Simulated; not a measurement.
Zr$_{2}$O:
Space group R-3m, hexagonal axes (No. 166); a = b = 3.170 Å, c = 16.392 Å, α = β = 90.00°, γ = 120.00°

| atom | site | symmetry | x | y | z |
|---|---|---|---|---|---|
| Zr | 6c | 3m | 0.0000 | 0.0000 | 0.2453 |
| O | 3a | -3m | 0.0000 | 0.0000 | 0.0000 |
(The calculation used a cell of 3 atoms; values per cell refer to that cell.)

Relaxed at zero pressure with plane-wave PAW r²SCAN.

Task: The volume is lowered by 9 % and shape and atoms relax at that volume. What pressure results, and how do the axes share the change?

Result: 18.2 GPa; a -3.5 %, b -3.5 %, c -2.2 %; the energy rises by 75 meV/atom.

Task: Give the new structure.

Result: 
Space group R-3m, hexagonal axes (No. 166); a = b = 3.0585 Å, c = 16.0266 Å, α = β = 90.00°, γ = 120.00°

```tsv
atom	site	symmetry	x	y	z
Zr	6c	3m	0.0000	0.0000	0.2443
O	3a	-3m	0.0000	0.0000	0.0000
```

The phase is kept; no other phase was compared at this pressure.

The start of the workflow was typed in or built on a structure type; neither database checked (COD, Materials Project) lists it. Whether it is the stable phase at ambient conditions was not checked. The cell was relaxed with r²SCAN under the symmetry of its start; whether a distortion lowers the energy is not shown. The run is not spin-polarised. The volume moved by -19 % from the start of the relaxation.

Potentials: the earlier of the program's two PAW sets. The files were generated under PBE; for other functionals the program regenerates the frozen cores, and for LDA and PBEsol the local potential too.
